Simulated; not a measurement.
Molecular dynamics on a 2×2×1 supercell (24 atoms) of BaH2 (P6_3/mmc), relaxed with r2SCAN. Forces come from PBEsol: a Nosé-Hoover thermostat at fixed volume, 200 K, steps of 1 fs. Spin polarisation is off, nuclei are classical, and the run is far too short for thermal averages.

```yaml
crystal:
  lattice:
    - [8.8730471508, 1.0e-10, 0.0]
    - [-4.4365235755, 7.6842842416, 0.0]
    - [0.0, 0.0, 6.0026477333]
  atoms:
    - { symbol: Ba, position: [0.3333333333, 0.1666666667, 0.75] }
    - { symbol: Ba, position: [0.1666666667, 0.3333333333, 0.25] }
    - { symbol: H, position: [0.1666666667, 0.3333333333, 0.75] }
    - { symbol: H, position: [0.3333333333, 0.1666666667, 0.25] }
    - { symbol: H, position: [0.0, 0.0, 0.5] }
    - { symbol: H, position: [0.0, 0.0, 0.0] }
    - { symbol: Ba, position: [0.3333333333, 0.6666666667, 0.75] }
    - { symbol: Ba, position: [0.1666666667, 0.8333333333, 0.25] }
    - { symbol: H, position: [0.1666666667, 0.8333333333, 0.75] }
    - { symbol: H, position: [0.3333333333, 0.6666666667, 0.25] }
    - { symbol: H, position: [0.0, 0.5, 0.5] }
    - { symbol: H, position: [0.0, 0.5, 0.0] }
    - { symbol: Ba, position: [0.8333333333, 0.1666666667, 0.75] }
    - { symbol: Ba, position: [0.6666666667, 0.3333333333, 0.25] }
    - { symbol: H, position: [0.6666666667, 0.3333333333, 0.75] }
    - { symbol: H, position: [0.8333333333, 0.1666666667, 0.25] }
    - { symbol: H, position: [0.5, 0.0, 0.5] }
    - { symbol: H, position: [0.5, 0.0, 0.0] }
    - { symbol: Ba, position: [0.8333333333, 0.6666666667, 0.75] }
    - { symbol: Ba, position: [0.6666666667, 0.8333333333, 0.25] }
    - { symbol: H, position: [0.6666666667, 0.8333333333, 0.75] }
    - { symbol: H, position: [0.8333333333, 0.6666666667, 0.25] }
    - { symbol: H, position: [0.5, 0.5, 0.5] }
    - { symbol: H, position: [0.5, 0.5, 0.0] }
kpoints:
  mp_grid: { grid: [3, 3, 2] }
hamiltonian:
  xc: pbesol
scf:
  occupations: { method: fermi_dirac, width: 0.02 }
md:
  ensemble: nvt_nose_hoover
  temperature: 200
  timestep: 1.0
  n_steps: 30
  initial_velocities: maxwell_boltzmann
  seed: 8024
```

Command: `dft run input.yaml --threads 4 --pin off --max-ram 4608MiB --backend cpu --events-out ev --progress --plain --runs-dir out`. Wall time 4.3 min on 4 threads of Arm Neoverse N1, on a shared host; peak host memory 1.1 GiB.

| step | t (fs) | T (K) | free energy F from step 0 (meV/atom) | kinetic energy (meV/atom) | largest force (eV/Å) |
| --- | --- | --- | --- | --- | --- |
| 0 | 0 | 200 | 0.0 | 24.8 | 0.00 |
| 1 | 1 | 198 | 0.3 | 24.5 | 0.10 |
| 2 | 2 | 192 | 1.0 | 23.8 | 0.20 |
| 3 | 3 | 183 | 2.1 | 22.6 | 0.29 |
| 4 | 4 | 171 | 3.6 | 21.2 | 0.38 |
| 5 | 5 | 158 | 5.2 | 19.6 | 0.46 |
| 6 | 6 | 145 | 6.9 | 17.9 | 0.52 |
| 7 | 7 | 133 | 8.4 | 16.4 | 0.56 |
| 8 | 8 | 123 | 9.6 | 15.2 | 0.59 |
| 9 | 9 | 115 | 10.6 | 14.3 | 0.59 |
| 10 | 10 | 111 | 11.1 | 13.8 | 0.56 |
| 11 | 11 | 110 | 11.3 | 13.6 | 0.52 |
| 12 | 12 | 111 | 11.1 | 13.8 | 0.46 |
| 13 | 13 | 114 | 10.7 | 14.2 | 0.38 |
| 14 | 14 | 119 | 10.1 | 14.7 | 0.34 |
| 15 | 15 | 123 | 9.6 | 15.3 | 0.34 |
| 16 | 16 | 128 | 9.1 | 15.8 | 0.34 |
| 17 | 17 | 131 | 8.7 | 16.2 | 0.33 |
| 18 | 18 | 132 | 8.5 | 16.4 | 0.32 |
| 19 | 19 | 132 | 8.5 | 16.4 | 0.30 |
| 20 | 20 | 131 | 8.7 | 16.2 | 0.32 |
| 21 | 21 | 128 | 9.1 | 15.9 | 0.40 |
| 22 | 22 | 125 | 9.5 | 15.5 | 0.47 |
| 23 | 23 | 122 | 9.9 | 15.1 | 0.53 |
| 24 | 24 | 119 | 10.3 | 14.8 | 0.57 |
| 25 | 25 | 118 | 10.5 | 14.6 | 0.60 |
| 26 | 26 | 117 | 10.6 | 14.5 | 0.60 |
| 27 | 27 | 119 | 10.4 | 14.7 | 0.58 |
| 28 | 28 | 121 | 10.1 | 15.0 | 0.55 |
| 29 | 29 | 125 | 9.6 | 15.5 | 0.49 |
| 30 | 30 | 130 | 9.1 | 16.1 | 0.43 |

The temperature starts at 200 K, is lowest at step 11 (110 K, 11 fs) and ends at 130 K. The thermostat hasn't had time to restore it. The atoms start on their lattice sites with kinetic energy alone, so much of it first passes into potential energy. 

Positions (Å) and forces (eV/Å) at step 30:
```
Ba   2.186   1.243   4.525     0.050   0.047  -0.107
Ba   0.008   2.574   1.494    -0.119   0.244   0.201
H    0.025   2.597   4.436    -0.082  -0.086   0.004
H    2.144   1.276   1.880     0.201  -0.094  -0.157
H    0.003  -0.104   2.966    -0.105   0.031   0.063
H    0.040  -0.094   0.024    -0.045   0.076  -0.048
Ba   0.034   5.194   4.507    -0.299  -0.305  -0.076
Ba  -2.233   6.338   1.465    -0.051   0.167   0.117
H   -2.314   6.377   4.679     0.203   0.026  -0.079
H   -0.006   5.244   1.836     0.108  -0.251  -0.071
H   -2.249   3.703   3.004    -0.068   0.028  -0.045
H   -2.035   3.944  -0.017    -0.116  -0.065   0.043
Ba   6.652   1.265   4.531     0.014   0.086   0.114
Ba   4.431   2.553   1.483    -0.211  -0.234   0.103
H    4.384   2.460   4.861     0.108   0.235  -0.104
H    6.604   1.303   1.210     0.193  -0.031   0.059
H    4.604   0.074   3.058    -0.028   0.021  -0.006
H    4.349  -0.079   0.043     0.017   0.012  -0.015
Ba   4.389   5.129   4.473     0.166  -0.333   0.090
Ba   2.279   6.444   1.522    -0.290  -0.207  -0.065
H    2.205   6.291   4.646     0.151   0.400   0.046
H    4.402   5.027   1.633     0.105   0.225  -0.049
H    2.305   3.907   3.011    -0.017  -0.025   0.037
H    2.041   3.790   0.080     0.114   0.034  -0.056
```
